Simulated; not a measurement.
**Monolayer channels for short transistors**

A short materials screen. In a very short channel light carriers are fast but leak by tunnelling from source to drain; heavy ones do the reverse.

monolayer WS2 (P-6m2) serves as the reference. Channel length 7 nm, a square barrier of 0.3 eV, transport along x; k_BT = 0.02585 eV. The x axis is the armchair direction in P, but the zigzag direction in GeSe and SnO.

Data:

Computed with a plane-wave PAW program. gap, electron mass along x, electron mass along y, hole mass along x: HSE06, full bands of the free sheet, 300 K. Band-transport values of all rows: cell and atoms relaxed with PBE.

Definitions used: v = √(2k_BT/πm) = 0.538×10⁷ cm/s/√m; attenuation = 0.8686 × 5.123 nm⁻¹ × √(mφ) × L; anisotropy = m_y/m_x (over 1 adds states across the channel). Masses are averages over all valleys, so x and y come out equal in the sheets with threefold symmetry, even where single valleys are strongly anisotropic, as in TiS2 and ZrSe2.

| crystal | E_g (eV) | electron mass along x (mₑ) | electron mass along y (mₑ) | hole mass along x (mₑ) | injection velocity (10⁷ cm/s) | tunnelling attenuation (decades) | mass anisotropy |
|---|---|---|---|---|---|---|---|
| monolayer Sb (P-3m1) | 1.79 | 0.22 | 0.22 | 0.26 | 1.15 | 8.0 | 1.00 |
| monolayer P (Pmna) | 1.58 | 0.18 | 1.1 | 0.17 | 1.27 | 7.2 | 6.11 |
| monolayer TiS2 (P-3m1) | 0.75 | 0.48 | 0.48 | 0.20 | 0.78 | 11.8 | 1.00 |
| monolayer WS2 (P-6m2), reference | 2.28 | 0.29 | 0.29 | 0.45 | 1.00 | 9.2 | 1.00 |
| monolayer InSe (P-6m2) | 2.15 | 0.20 | 0.20 | 3.7 | 1.20 | 7.6 | 1.00 |
| monolayer ZrSe2 (P-3m1) | 1.16 | 0.39 | 0.39 | 0.25 | 0.86 | 10.7 | 1.00 |
| monolayer GeSe (Pmn2₁) | 1.57 | 0.22 | 0.15 | 0.22 | 1.15 | 8.0 | 0.68 |
| monolayer WTe2 (P-6m2) | 1.47 | 0.31 | 0.31 | 0.44 | 0.97 | 9.5 | 1.00 |
| monolayer MoTe2 (P-6m2) | 1.49 | 0.56 | 0.56 | 0.70 | 0.72 | 12.8 | 1.00 |
| monolayer SnO (Pmn2₁) | 3.44 | 0.35 | 7.2 | 1.1 | 0.91 | 10.1 | 20.57 |
| monolayer MoS2 (P-6m2) | 2.13 | 0.41 | 0.41 | 0.68 | 0.84 | 10.9 | 1.00 |

Runs started from generated or typed cells of the structure named: monolayer Sb (P-3m1); monolayer P (Pmna); monolayer TiS2 (P-3m1); monolayer WS2 (P-6m2); monolayer InSe (P-6m2); monolayer ZrSe2 (P-3m1); monolayer GeSe (Pmn2₁); monolayer WTe2 (P-6m2); monolayer MoTe2 (P-6m2); monolayer SnO (Pmn2₁); monolayer MoS2 (P-6m2). Spin–orbit coupling is left out unless named; no shift is given for monolayer Sb (P-3m1), monolayer WS2 (P-6m2), monolayer InSe (P-6m2), monolayer ZrSe2 (P-3m1), monolayer GeSe (Pmn2₁), monolayer WTe2 (P-6m2), monolayer MoTe2 (P-6m2), monolayer SnO (Pmn2₁), monolayer MoS2 (P-6m2).

Worked example:

The steps for monolayer ZrSe2 (P-3m1):

v = 0.538/√0.39 = 0.86 × 10⁷ cm/s; tunnelling attenuation: 0.8686 × 5.123 × √(0.39 × 0.3) × 7 = 10.7 decades; mass anisotropy: 0.39/0.39 = 1.00.

Result:

By injection velocity (highest first): monolayer P (Pmna) (1.27 ± 0.076) ≈ monolayer InSe (P-6m2) (1.20 ± 0.072) ≈ monolayer Sb (P-3m1) (1.15 ± 0.069) ≈ monolayer GeSe (Pmn2₁) (1.15 ± 0.069), monolayer WS2 (P-6m2) (1.00 ± 0.060) ≈ monolayer WTe2 (P-6m2) (0.97 ± 0.058) ≈ monolayer SnO (Pmn2₁) (0.91 ± 0.055) ≈ monolayer ZrSe2 (P-3m1) (0.86 ± 0.052) ≈ monolayer MoS2 (P-6m2) (0.84 ± 0.050) ≈ monolayer TiS2 (P-3m1) (0.78 ± 0.047) ≈ monolayer MoTe2 (P-6m2) (0.72 ± 0.043). The ± follows from allowances picked for this note (electron mass along x 12 %), carried to first order and added in quadrature; ≈ joins neighbours closer than their two ± added in quadrature. At the edge of that rule, so that a last digit could turn the call: monolayer MoTe2 (P-6m2) and monolayer TiS2 (P-3m1). 4 of the 10 others clearly beat the reference on this figure.

The usual expectation is that electron mass along x rises with gap (wider gaps go with weaker band mixing). These rows don't show it (rank correlation −0.39 over 11 rows, too weak to establish the reverse).

Caveats:

Gaps of free sheets are far larger in many-body theory, and substrates screen them again. Contacts, which limit most such devices, are not treated. Rows are free-standing perfect sheets; whether each has been made was not checked. WTe2 is taken in the 2H form, not its stable 1T′ form, and SnO in a GeS-type cell, not its usual litharge type. The rows are a sample and no shortlist: familiar crystals first, some related and some not, whatever their agreement with measurement; tables with many equal figures were not kept. Limits of the draw: gap over 0.4 eV, electron mass along x under 3 mₑ. As a rule kept out of such tables: 4f compounds, open-shell compounds run without a Hubbard term, cells found unstable in the tests at hand, cells close to a higher symmetry, and runs set to a pressure or over 12 % in volume from the crystal's fullest run.
